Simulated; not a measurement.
Si:
Space group P6₃/mmc (No. 194); a = b = 3.8254 Å, c = 6.3238 Å, α = β = 90.00°, γ = 120.00°

| atom | site | symmetry | x | y | z |
|---|---|---|---|---|---|
| Si | 4f | 3m. | 0.3333 | 0.6667 | 0.0630 |

Relaxed at zero pressure with PBEsol (plane waves, PAW).

The volume is raised by 6 % and shape and atoms relax at that volume. What pressure results, and how do the axes share the change?

-4.8 GPa; a 2.0 %, b 2.0 %, c 1.9 %; the energy rises by 19 meV/atom.

The gap sampled on the k-mesh is 0.29 eV before. And after?

0.41 eV.

Give the new structure.


Space group P6₃/mmc (No. 194); a = b = 3.9016 Å, c = 6.4439 Å, α = β = 90.00°, γ = 120.00°

```
atom  site  symmetry       x       y       z
----  ----  --------  ------  ------  ------
Si      4f       3m.  0.3333  0.6667  0.0628
```

The phase is kept; no other phase was compared at this pressure.

Space group P6_3/mmc. The first step of the workflow began from a Materials Project structure, measured or hypothetical; the Crystallography Open Database copy checked does not list it. It is not the phase usual at ambient conditions (space group No. 227). The PBEsol relaxation kept the symmetry of its start; its stability against distortions is not shown here.

Potentials: the later of the program's two PAW sets.
